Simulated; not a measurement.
GaP:
```yaml
crystal:
  lattice:
    - [0.00000, 2.75299, 2.75299]
    - [2.75299, 0.00000, 2.75299]
    - [2.75299, 2.75299, 0.00000]
  atoms:
    - { symbol: P, position: [0.75000, 0.75000, 0.75000] }
    - { symbol: Ga, position: [0.00000, 0.00000, 0.00000] }
```

Relaxed with PBE.

Question: Give charges and volumes of the independent atoms from Bader basins, PBE (plane waves, PAW).

Answer: 

```
atom  Bader charge (e)  Bader volume (Å³)
----  ----------------  -----------------
P1               -0.84               26.1
Ga2              +0.84               15.7
```

Space group F-43m (zinc blende). The PBE relaxation kept the symmetry of its start; phonons on a q-mesh show no instability. Spin–orbit coupling is left out wherever it is not named.

Potentials: the later of the program's two PAW sets.
